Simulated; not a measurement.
Starting cell, Mg2Si (antifluorite type, space group Fm-3m):

```
Mg2Si
1.0
    0.00000     3.16274     3.16274
    3.16274     0.00000     3.16274
    3.16274     3.16274     0.00000
Si Mg
1 2
Direct
  0.00000   0.00000   0.00000
  0.25000   0.25000   0.25000
  0.75000   0.75000   0.75000
```

Two-dimensional scan of atom 2 (Mg, nearest neighbour Si at 2.739 Å; its periodic images, 4.5 Å or more away, move with it): u runs along (1.000, 0.000, 0.000), v along (0.000, 0.000, 1.000) (Cartesian). Cell and other atoms are fixed.

Calculation: PBEsol (plane waves to 420 eV, PAW, scalar-relativistic). k mesh 10×10×10 (Γ-centred), Fermi-Dirac smearing 0.05 eV. E stands for the smeared free energy. As the smearing reaches across the gap at some points, energies and forces of such displacements shift with the k mesh and the smearing. Mg2Si was relaxed with its symmetry unable to fall. The PAW data are the program's earlier set. The last digit holds for this mesh only.

Changes of ΔE (eV/cell) from the point u = 0.000 Å, v = 0.000 Å when one coordinate moves alone (two changes are said to add if the coupling is within 5 % of the smaller one, nearly so within 20 %):

```tsv
point	change
u = 0.000 Å, v = -0.410 Å	0.3703
u = 0.000 Å, v = -0.205 Å	0.0907
u = -0.410 Å, v = 0.000 Å	0.3703
u = -0.205 Å, v = 0.000 Å	0.0907
u = 0.205 Å, v = 0.000 Å	0.0907
u = 0.410 Å, v = 0.000 Å	0.3703
u = 0.000 Å, v = 0.205 Å	0.0907
u = 0.000 Å, v = 0.410 Å	0.3703
```

Task: What is the change at u = -0.205 Å, v = -0.205 Å, where both move, and how far is it from the sum?

Result: The sum of the single changes is 0.0907 + (0.0907) = 0.1814; the calculation gives 0.1845, so they add (within 5 % of the smaller single change).

Task: Do the two effects add at u = 0.410 Å, v = 0.410 Å? Give the computed change.

Result: The sum of the single changes is 0.3703 + (0.3703) = 0.7406; the calculation gives 0.7899, so the coupling contributes 0.0493 (under 20 % of the smaller single change, nearly additive).

Task: What is the change at u = -0.205 Å, v = 0.410 Å, where both move, and how far is it from the sum?

Result: The sum of the single changes is 0.0907 + (0.3703) = 0.4610; the calculation gives 0.4734, so the coupling contributes 0.0124 (under 20 % of the smaller single change, nearly additive).

(A displaced cell: forces are minus the slopes of the energy, force constants its curvatures, and phonons follow from these.)
